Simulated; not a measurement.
Ni2Ge, in the lowest of the structures calculated here: P6₃/mmc (No. 194), hP6; a = b = 3.980 Å, c = 5.038 Å, α = β = 90.00°, γ = 120.00°; Ni 2d (0.667, 0.333, 0.250); Ni 2a (0.000, 0.000, 0.000); Ge 2c (0.333, 0.667, 0.250). Level of theory: r2SCAN (plane waves to 500 eV, PAW, scalar-relativistic). Element references, the lowest calculated here: Ni (Fm-3m, ferromagnetic), Ge (Fd-3m).

Total energies (eV/atom, σ → 0; comparable only within this code, potentials and settings):

```
phase            E (eV/atom)
---------------  -----------
Ni2Ge (P6₃/mmc)    -5331.392
Ni (Fm-3m)         -5845.292
Ge (Fd-3m)         -4302.914
```

**Question.** What is the formation energy of this P6₃/mmc form of Ni2Ge from the elements?

**Answer.** E_f = -5331.392 − [2 × (-5845.292) + 1 × (-4302.914)] / 3 = -0.23 eV/atom (-0.7 eV per formula unit).

Static energies, no anion corrections, no zero-point energy. Values are rounded to 0.01 eV/atom. The compounds carry no spin polarisation. A magnetic state may lie lower.
